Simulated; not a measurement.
Input, command and steps of a relaxation.

```yaml
crystal:
  lattice:
    - [3.457204928, 0.0, 0.0]
    - [-1.728602464, 2.9940272937, 0.0]
    - [0.0, 0.0, 4.9388645971]
  atoms:
    - { symbol: Mn, position: [0.0, 0.0, 0.0], spin: 3.0 }
    - { symbol: Mn, position: [0.0, 0.0, 0.5], spin: 3.0 }
    - { symbol: Zn, position: [0.3333333333, 0.6666666667, 0.25] }
    - { symbol: Zn, position: [0.6666666667, 0.3333333333, 0.75] }
basis:
  ecutwfc: 420
kpoints:
  mp_grid: { grid: [6, 6, 4] }
hamiltonian:
  xc: pbe
scf:
  occupations: { method: gaussian, width: 0.1 }
  lower_state_search: "off"
output:
  forces: true
  stress: true
  eigenvalues: true
  populations: true
magnetization:
  spin_polarized: true
relax:
  adjacent_minimum: "off"
  f_tol: 0.04
  max_steps: 70
  cell: { stress_tol: 0.4 }
```

```bash
dft run input.yaml --threads 1 --pin off --max-ram 2560MiB --backend cpu --events-out ev --progress --plain --runs-dir out
```

Theory: DFT PBE, scalar-relativistic, plane waves, PAW.

Of 8 frames 7 are shown, positions in Å and forces in eV/Å; the SCF threshold varies from step to step. Steps run on the plane waves of an earlier cell, with a Pulay correction in the pressure. The basis is chosen afresh for the last frame, the zero of the energies, and at times for earlier ones too; energy and pressure step there, also at an unchanged geometry. Here that happened at step 6 (-7 meV/atom, 0.8 GPa); the frames before carry an error of that size.

```xyz
4
Lattice="3.4572 0.0000 0.0000 -1.7286 2.9940 0.0000 0.0000 0.0000 4.9389" Properties=species:S:1:pos:R:3:forces:R:3 pbc="T T T" step=1 free_energy_over_end_meV_per_atom=379.31 pressure_GPa=37.24
Mn    0.0000    0.0000    0.0000    0.0000    0.0000    0.0000
Mn    0.0000    0.0000    2.4694    0.0000    0.0000    0.0000
Zn    0.0000    1.9960    1.2347    0.0000    0.0000    0.0000
Zn    1.7286    0.9980    3.7041    0.0000    0.0000    0.0000
4
Lattice="3.5836 0.0000 0.0000 -1.7918 3.1034 0.0000 0.0000 0.0000 5.1813" Properties=species:S:1:pos:R:3:forces:R:3 pbc="T T T" step=2 free_energy_over_end_meV_per_atom=109.01 pressure_GPa=16.54
Mn    0.0000    0.0000    0.0000    0.0000    0.0000    0.0000
Mn    0.0000    0.0000    2.5907    0.0000    0.0000    0.0000
Zn    0.0000    2.0690    1.2953    0.0000    0.0000    0.0000
Zn    1.7918    1.0345    3.8860    0.0000    0.0000    0.0000
4
Lattice="3.7283 0.0000 0.0000 -1.8641 3.2288 0.0000 0.0000 0.0000 5.3388" Properties=species:S:1:pos:R:3:forces:R:3 pbc="T T T" step=3 free_energy_over_end_meV_per_atom=14.24 pressure_GPa=3.20
Mn    0.0000    0.0000    0.0000    0.0000    0.0000    0.0000
Mn    0.0000    0.0000    2.6694    0.0000    0.0000    0.0000
Zn    0.0000    2.1525    1.3347    0.0000    0.0000    0.0000
Zn    1.8641    1.0763    4.0041    0.0000    0.0000    0.0000
4
Lattice="3.7751 0.0000 0.0000 -1.8876 3.2693 0.0000 0.0000 0.0000 5.3602" Properties=species:S:1:pos:R:3:forces:R:3 pbc="T T T" step=4 free_energy_over_end_meV_per_atom=8.56 pressure_GPa=0.65
Mn    0.0000    0.0000    0.0000    0.0000    0.0000    0.0000
Mn    0.0000    0.0000    2.6801    0.0000    0.0000    0.0000
Zn    0.0000    2.1796    1.3400    0.0000    0.0000    0.0000
Zn    1.8876    1.0898    4.0201    0.0000    0.0000    0.0000
4
Lattice="3.7974 0.0000 0.0000 -1.8987 3.2887 0.0000 0.0000 0.0000 5.3483" Properties=species:S:1:pos:R:3:forces:R:3 pbc="T T T" step=5 free_energy_over_end_meV_per_atom=8.02 pressure_GPa=-0.05
Mn    0.0000    0.0000    0.0000    0.0000    0.0000    0.0000
Mn    0.0000    0.0000    2.6742    0.0000    0.0000    0.0000
Zn    0.0000    2.1925    1.3371    0.0000    0.0000    0.0000
Zn    1.8987    1.0962    4.0112    0.0000    0.0000    0.0000
4
Lattice="3.7974 0.0000 0.0000 -1.8987 3.2887 0.0000 0.0000 0.0000 5.3483" Properties=species:S:1:pos:R:3:forces:R:3 pbc="T T T" step=6 free_energy_over_end_meV_per_atom=0.88 pressure_GPa=0.74
Mn    0.0000    0.0000    0.0000    0.0000    0.0000    0.0000
Mn    0.0000    0.0000    2.6742    0.0000    0.0000    0.0000
Zn    0.0000    2.1925    1.3371    0.0000    0.0000    0.0000
Zn    1.8987    1.0962    4.0112    0.0000    0.0000    0.0000
4
Lattice="3.8284 0.0000 0.0000 -1.9142 3.3155 0.0000 0.0000 0.0000 5.3223" Properties=species:S:1:pos:R:3:forces:R:3 pbc="T T T" step=8 free_energy_over_end_meV_per_atom=0.00 pressure_GPa=0.17
Mn    0.0000    0.0000    0.0000    0.0000    0.0000    0.0000
Mn    0.0000    0.0000    2.6612    0.0000    0.0000    0.0000
Zn    0.0000    2.2103    1.3306    0.0000    0.0000    0.0000
Zn    1.9142    1.1052    3.9917    0.0000    0.0000    0.0000
```

The start puts this composition into another compound's structure type, which needn't suit it. At the end the space group is P6_3/mmc (tolerance 0.05 Å).

Time: 47 s on 1 thread of Arm Neoverse V1 (shared host), peak memory 0.4 GiB.

The k mesh is coarse. Only parallel moments were tried here.